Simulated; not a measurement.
Here is the system:

Sb:
```
CELL_PARAMETERS angstrom
     -3.28983     3.28983     3.28983
      3.28983    -3.28983     3.28983
      3.28983     3.28983    -3.28983
ATOMIC_POSITIONS crystal
  Sb 0.69312 0.00000 0.00000
  Sb 0.00000 0.69312 0.00000
  Sb 0.00000 0.00000 0.69312
  Sb 0.30688 0.30688 0.30688
```

This is the LDA-relaxed structure.

Q: All from LDA (plane waves, PAW), unless another level is named. Estimate the electron effective mass, band 1 of 3 at the edge.

A: 0.38 along [100], 0.38 along [110], 1.2 along [111] (mₑ).

Q: Predict the hole effective mass, band 2 of 2 at the edge.

A: 0.023 along [100], 0.031 along [110], 0.046 along [111] (mₑ).

Q: And the valence-band maximum?

A: at Γ.

Space group I-43m. The start of the workflow was typed in or built on a structure type; neither database checked (COD, Materials Project) lists it. It is not the phase usual at ambient conditions (space group No. 166). The cell was relaxed with LDA under the symmetry of its start; whether a distortion lowers the energy is not shown. A crystal of weakly bound molecules computed without a dispersion correction: the cell and the soft elastic constants depend strongly on that. Scalar-relativistic: spin–orbit coupling is off unless named, which matters more the heavier the elements.

Potentials: the earlier of the program's two PAW sets. The files were generated under PBE; for other functionals the program regenerates the frozen cores, and for LDA and PBEsol the local potential too.

Edges and masses are those of Kohn–Sham bands, whose gap is no quasiparticle gap.
